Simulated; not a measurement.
Input file for the unnamed code:

Unnamed-code input:
```yaml
crystal:
  lattice:
    - [3.8377773997, 0.0, 0.0]
    - [0.0, 3.8377773997, 0.0]
    - [0.0, 0.0, 5.4794219255]
  atoms:
    - { symbol: Mg, position: [0.5, 0.5, 0.5] }
    - { symbol: Zn, position: [0.0, 0.0, 0.0] }
    - { symbol: S, position: [0.0, 0.5, 0.235092786] }
    - { symbol: S, position: [0.5, 0.0, 0.764907214] }
kpoints:
  mp_grid: { grid: [7, 7, 5] }
  band_path:
    path:
      - [[0.0, 0.0, 0.0], [0.0, 0.5, 0.0], [0.5, 0.5, 0.0], [0.0, 0.0, 0.0], [0.0, 0.0, 0.5], [0.0, 0.5, 0.5], [0.5, 0.5, 0.5], [0.0, 0.0, 0.5]]  # Γ-X-M-Γ-Z-R-A-Z
      - [[0.0, 0.5, 0.0], [0.0, 0.5, 0.5]]  # X-R
      - [[0.5, 0.5, 0.0], [0.5, 0.5, 0.5]]  # M-A
      - [VBM, CBM]
    npoints: 12
basis: { xc_grid: 2 }
hamiltonian:
  xc: lda
  pseudopotentials: { kind: paw }
scf:
  n_extra_bands: 8
  convergence: { dr2_threshold: 0.0000000001 }
  occupations: { method: fixed }
checkpoint: { write: static.run }
output:
  forces: true
  stress: true
  eigenvalues: true
  cutoff_correction: 700 eV
  dos:
    e_range: [-15.0, 12.0]
    de: 0.05
    nscf_kmesh: { grid: [11, 11, 8] }
    projected: { site_lists: { cell: [Mg, S, Zn] } }
```

Output (shortened):

```
Pseudopotentials: kind: paw
Pseudopotential: Mg, paw, valence charge 10
Pseudopotential: Zn, paw, valence charge 12
Pseudopotential: S, paw, valence charge 6
Functional definition: SPW92
Crystal: 4 atoms, lattice volume = 80.704 Å³
Basis set: ecut = 420 eV, 1563 PW (Γ), exchange–correlation on 54×54×80 points (8 copies of the dense FFT grid, shifted against one another)
Bands: 25, of which v1, the nominal top of the filled ones, is band 17 counted from 1 (16 counted from 0)
Symmetry: 8 space group operations
Space group: P-4m2 (ITA 115), of the structure as read, at distance tolerance 4.3e-5 Å
k-points: 30 of 245 (time reversal used)
PAW frozen core: Mg, regenerated for the run's functional, and the local potential with it
PAW frozen core: Zn, regenerated for the run's functional, and the local potential with it
PAW frozen core: S, regenerated for the run's functional, and the local potential with it
Initial wavefunctions: pseudopotential atomic-orbital guess
Eigensolver: davidson
Functional: x = slater, c = lda
SCF iter   1: F=—  HF=-6891.391702 eV  |F-HF|=—  |Δ(HF+E_count)|=         —  Δρ=6.56e-3  dr2=3.02e-2  ethr=1.77e-3  ⟨swp⟩=4.8  Hψ=3142  notcnv=0  defer=178
all-band conjugate gradients solve this SCF's bands
preconditioner: auto → Resta (q_TF=auto, 2.362 Å⁻¹)
SCF iter   2: F=—  HF=-6891.380349 eV  |F-HF|=—  |Δ(HF+E_count)|=   1.14e-2  Δρ=3.09e-3  dr2=7.27e-3  ethr=8.87e-5  ⟨swp⟩=3.0  Hψ=1554  notcnv=0  defer=180
SCF iter   3: F=—  HF=-6891.378249 eV  |F-HF|=—  |Δ(HF+E_count)|=   2.10e-3  Δρ=1.44e-3  dr2=9.53e-4  ethr=2.14e-5  ⟨swp⟩=2.1  Hψ=1113  notcnv=0  defer=180
SCF iter   4: F=—  HF=-6891.377824 eV  |F-HF|=—  |Δ(HF+E_count)|=   4.25e-4  Δρ=4.18e-4  dr2=1.02e-4  ethr=2.80e-6  ⟨swp⟩=2.0  Hψ=1058  notcnv=0  defer=180
SCF iter   5: F=—  HF=-6891.377798 eV  |F-HF|=—  |Δ(HF+E_count)|=   2.66e-5  Δρ=8.42e-5  dr2=6.60e-6  ethr=3.00e-7  ⟨swp⟩=2.5  Hψ=1183  notcnv=0  defer=83
SCF iter   6: F=—  HF=-6891.377800 eV  |F-HF|=—  |Δ(HF+E_count)|=   1.98e-6  Δρ=2.73e-5  dr2=4.33e-7  ethr=1.94e-8  ⟨swp⟩=2.5  Hψ=1168  notcnv=0  defer=82
SCF iter   7: F=—  HF=-6891.377800 eV  |F-HF|=—  |Δ(HF+E_count)|=   7.84e-7  Δρ=3.83e-6  dr2=1.25e-8  ethr=1.27e-9  ⟨swp⟩=2.3  Hψ=1117  notcnv=0  defer=82
SCF iter   8: F=—  HF=-6891.377800 eV  |F-HF|=—  |Δ(HF+E_count)|=  6.89e-10  Δρ=1.30e-6  dr2=1.23e-9  ethr=3.66e-11  ⟨swp⟩=2.0  Hψ=1170  notcnv=0  defer=82
SCF iter   9: F=-6891.377800 eV  HF=-6891.377800 eV  |F-HF|=2.64e-11  |Δ(HF+E_count)|=  3.45e-10  Δρ=2.82e-7  dr2=7.14e-11  ethr=1.00e-12  ⟨swp⟩=8.5  Hψ=4360  notcnv=0
SCF 1 converged in 9 iterations: F = -6891.377800 eV  dr2 = 7.14e-11
NSCF: frozen V_eff on 40 k-points
NSCF: frozen V_eff on 40 k-points
NSCF: frozen V_eff on 40 k-points
NSCF: frozen V_eff on 40 k-points
NSCF: frozen V_eff on 4 k-points
NSCF: frozen V_eff on 6 k-points
NSCF: frozen V_eff on 5 k-points
NSCF: frozen V_eff on 5 k-points
NSCF: frozen V_eff on 5 k-points
NSCF: frozen V_eff on 5 k-points
NSCF: frozen V_eff on 124 k-points
NSCF: frozen V_eff on 105 k-points
SCF converged after 9 iterations
Free energy (F): -6891.377800 eV
Harris-Foulkes:  -6891.377800 eV  (|F-HF|=2.64e-11)
Internal energy: -6891.377800 eV  (E = F + TS)
E sigma→0 (E₀):  -6891.377800 eV
Estimated correction to a cutoff of 700 eV: -0.003976 eV
Fermi energy:    4.707463 eV
--- Per-component energies (eV) ---
  E_band       = -361.158549
  E_kinetic    = 425.371232
  E_local      = -3914.266567  (includes V_loc(G=0)·N_el)
  E_nonlocal   = 771.862842
  E_hartree    = 1530.881343
  E_xc         = -358.547788
  E_vxc        = -268.678578  (∫ρ·V_xc dr)
  E_paw        = -3165.041017  (= ΣΔE_a)
  E_vpaw       = -437.210150  (= ΣTr[D̂ρ^β])
  E_aug_tail   = -0.000369  (compensation charges beyond the density's cutoff)
  E_ewald      = -2183.651493
  E_core_change = 2.014016  (= ΣΔE_core)
  E_smearing   =  0.000000  (= −TS)
  E_closure    =  0.000000  (closes the sum)
  Σ components = -6891.377800   (vs F -6891.377800, Δ=0.00e0)
  [band-id]    e_kinetic+e_local+e_nonlocal+2·e_hartree+e_vxc+e_vpaw+e_augmentation_tail = -361.158903   (vs E_band -361.158549, Δ=-3.54e-4)
--- Forces (eV/Å), atoms counted from 1 ---
  atom   1  Mg     0.00000000     0.00000000     0.00000000
  atom   2  Zn     0.00000000     0.00000000     0.00000000
  atom   3  S      0.00000000     0.00000000    -0.00015099
  atom   4  S      0.00000000     0.00000000     0.00015099
  max |Σ_I F_I| component: 2.43e-17 eV/Å
--- Stress (GPa, compression-positive) ---
       -0.000001       0.000000       0.000000
        0.000000      -0.000001       0.000000
        0.000000       0.000000       0.000223
  P = ⅓ Tr σ = 0.0001 GPa (0.001 kbar)
  The stress holds the Pulay correction. Without it, at fixed plane waves, as pw.x and ABINIT print it: P = -0.0289 GPa
  The stress includes an estimate of the error left by incomplete SCF convergence (largest component  0.0000 GPa; it does not cover the PAW one-centre terms).
--- Band table (eV; the first three rows and the last of 30) ---
  k-point 0: bands = ["-68.6824", "-36.1174", "-36.1174", "-36.1024", "-7.7651", "-6.5446", "-1.3318", "-1.3318", "-1.2421", "-1.1077", "-0.9354", "0.7505", "2.9263", "2.9263", "4.6962", "4.7075", "4.7075", "7.2835", "7.9793", "9.4614", "11.7491", "11.7551", "11.7551", "14.9454", "15.9145"]
  k-point 1: bands = ["-68.6824", "-36.1174", "-36.1174", "-36.1024", "-7.6753", "-6.6717", "-1.3354", "-1.3354", "-1.2768", "-1.1227", "-0.9353", "1.0317", "3.0276", "3.0276", "4.0725", "4.5422", "4.5422", "7.9854", "8.2880", "9.6297", "11.3343", "12.0906", "12.0906", "14.1195", "15.2370"]
  k-point 2: bands = ["-68.6824", "-36.1174", "-36.1174", "-36.1024", "-7.4505", "-6.9553", "-1.3411", "-1.3411", "-1.3304", "-1.1321", "-0.9352", "1.6487", "3.1264", "3.2504", "3.2504", "4.2220", "4.2220", "8.9127", "9.1236", "9.8488", "10.7517", "12.8299", "12.9351", "12.9351", "13.7386"]
  k-point 29: bands = ["-68.6822", "-36.1196", "-36.1196", "-36.1019", "-6.5738", "-6.5439", "-1.2084", "-1.1991", "-1.0630", "-0.9015", "-0.8636", "0.2259", "1.6281", "1.9889", "2.3043", "2.8164", "2.9683", "9.5793", "9.8795", "10.8914", "11.7459", "12.1792", "13.1613", "13.5924", "14.2251"]
  band table: 25 of 25 bands, residual norms ≤ 1.0e-3 eV
```

Cost: about 26 core-seconds (a rough figure) on shared cores.

The first step of the workflow began from a Materials Project structure, measured or hypothetical; the Crystallography Open Database copy checked does not list it. With Mg and Zn taken as one species the cell is close to the higher symmetry F-43m, so it may be an ordered model of a mixed-site phase. Its standing as an ambient phase is unchecked. The cell was relaxed with LDA under the symmetry of its start; phonons on a q-mesh show no instability.

Potentials: the later of the program's two PAW sets.

The unnamed code is a plane-wave DFT program.
